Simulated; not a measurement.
Layered crystals: stiff sheets, soft stacks

Screening note. In a layered crystal C₃₃ measures how stiffly the sheets hold together, C₄₄ how easily they slide, and C₁₁/C₃₃ how unlike sound travels along and across them.

The reference row is WS2. Hexagonal and trigonal crystals, c along the stacking.

**Data**

Levels of theory: C₁₁, C₃₃, C₄₄: PBE with a dispersion term, elastic tensor; density: PBE, relaxed cell. The D3 dispersion term is added in values of the rows Bi2Te3, Sb, Bi2Se3, PtTe2, MgI2, As, WS2, SiO2 (CdI2 type).

Working rules: anisotropy = C₁₁/C₃₃; longitudinal speed in the plane = √(C₁₁/ρ); longitudinal speed along c = √(C₃₃/ρ); transverse speed along c = √(C₄₄/ρ).

| crystal | C₁₁ (GPa) | C₃₃ (GPa) | C₄₄ (GPa) | density (g/cm³) | C₁₁/C₃₃ | in-plane speed (km/s) | cross-plane speed (km/s) | shear speed along c (km/s) |
|---|---|---|---|---|---|---|---|---|
| Bi2Te3 (R-3m) | 74.9 | 49.4 | 34.8 | 7.90 | 1.5 | 3.1 | 2.5 | 2.10 |
| Sb (R-3m) | 94.5 | 50.6 | 41.4 | 6.79 | 1.9 | 3.7 | 2.7 | 2.47 |
| Bi2Se3 (R-3m) | 86.7 | 45.3 | 28.5 | 7.71 | 1.9 | 3.4 | 2.4 | 1.92 |
| PtTe2 (P-3m1) | 165 | 78.6 | 48.4 | 10.33 | 2.1 | 4.0 | 2.8 | 2.16 |
| MgI2 (CdI2 type) | 49.2 | 22.0 | 5.77 | 4.59 | 2.2 | 3.3 | 2.2 | 1.12 |
| As (R-3m) | 143 | 56.1 | 52.2 | 5.96 | 2.5 | 4.9 | 3.1 | 2.96 |
| WS2 (P6₃/mmc), reference | 253 | 65.3 | 21.4 | 7.87 | 3.9 | 5.7 | 2.9 | 1.65 |
| SiO2 (CdI2 type) | 495 | 41.0 | 6.25 | 3.47 | 12 | 11.9 | 3.4 | 1.34 |

Model phases, started by placing the elements on a structure type or from a typed cell, with no claim that they are known: SiO2 (CdI2 type). Runs started from generated or typed cells of the structure named: Sb; As. Spin–orbit coupling is left out unless named.

**Worked example**

The steps for Sb:

1. anisotropy: 94.5/50.6 = 1.9
2. in-plane speed: √(94.5/6.79) = 3.7 km/s
3. cross-plane speed: √(50.6/6.79) = 2.7 km/s
4. shear speed along c: √(41.4/6.79) = 2.47 km/s

**Result**

Ranking by anisotropy, highest first: SiO2 (CdI2 type) (12 ± 1.5), WS2 (3.9 ± 0.48), As (2.5 ± 0.31) ≈ MgI2 (2.2 ± 0.27) ≈ PtTe2 (2.1 ± 0.26) ≈ Sb (1.9 ± 0.23) ≈ Bi2Se3 (1.9 ± 0.23), Bi2Te3 (1.5 ± 0.18). The ± follows from allowances picked for this note (C₁₁ 5 %, C₃₃ 5 %, 10 % for the model), carried to first order and added in quadrature; ≈ joins neighbours closer than their two ± added in quadrature.

Pareto front for high C₁₁ and low C₄₄: MgI2 (49.2, 5.77); SiO2 (CdI2 type) (495, 6.25). The reference is off the front.

C₄₄ rises with C₃₃ in these rows (rank correlation 0.71 over 8 rows). The usual reason: both come from the same contacts between layers.

**Caveats**

C₃₃ and C₄₄ depend strongly on the dispersion correction. Where several phases of a formula are at hand, those over 0.1 eV/atom above the lowest were not drawn (by r²SCAN where it compared them, else by the largest value; a layered or molecular lowest phase counts only with a dispersion term); other phases could lie lower still. Rows were sampled with a lean to familiar crystals, related or not, whatever their agreement with measurement; tables with many equal figures were not kept. Limits of the draw: C₄₄ over 0.3 GPa; no unfamiliar magnets, and cubic perovskites only if shown or known to be stable. As a rule kept out of such tables: 4f compounds, open-shell compounds run without a Hubbard term, cells found unstable in the tests at hand, cells close to a higher symmetry, and runs set to a pressure or over 12 % in volume from the crystal's fullest run.
